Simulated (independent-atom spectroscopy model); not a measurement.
Simulated for a thin foil from relativistic binary-encounter-Bethe cross sections with tabulated yields, Coster-Kronig feeding and branching; no absorption or detector response. Only a fixed set of main lines is modelled (Kα, Kβ; from Sc Lℓ, Lη, Lα, Lβ1-4,6,15, Lγ1-3; from Gd Mα and Mβ, which are rough), and Siegbahn partners within 80 eV are merged at their weighted mean. Lines under 0.5 % are left out. Conditions: 80 keV beam, spectrum up to 20 keV.

Question: Every element of the compound shows at least one peak. Which elements are present, and in what ratio?

```csv
energy (keV),relative intensity
0.525,100.0
1.291,35.7
1.328,13.5
1.645,91.8
1.699,27.1
5.743,1.8
6.491,43.6
6.534,0.51
6.960,1.9
7.204,3.6
7.248,18.9
7.370,5.0
7.636,7.4
7.893,41.8
8.426,3.3
8.737,2.1
8.905,3.3
9.023,17.4
9.163,4.2
9.346,7.2
10.516,3.2
10.866,1.9
```

In this model the signal per atom, relative to the largest, is 0.311 for the peak at 0.525, 0.475 for the peak at 6.491, 1.00 for the peak at 1.645.

Answer: Dy₂Hf₂O₇. Assignments: 0.525 O Kα1,2, 1.291 Dy Mα1,2, 1.328 Dy Mβ, 1.645 Hf Mα1,2, 1.699 Hf Mβ, 5.743 Dy Lℓ, 6.491 Dy Lα1,2, 6.534 Dy Lη, 6.960 Hf Lℓ, 7.204 Dy Lβ4, 7.248 Dy Lβ1, 7.370 Dy Lβ3, 7.636 Dy Lβ2,15, 7.893 Hf Lα1,2, 8.426 Dy Lγ1, 8.737 Dy Lγ2,3, 8.905 Hf Lβ4, 9.023 Hf Lβ1, 9.163 Hf Lβ3, 9.346 Hf Lβ2,15, 10.516 Hf Lγ1, 10.866 Hf Lγ2,3. Intensity over signal per atom gives O 100.0/0.311 ≈ 320, Dy 43.6/0.475 ≈ 92, Hf 91.8/1.00 ≈ 92, in the ratio 7 : 2 : 2.
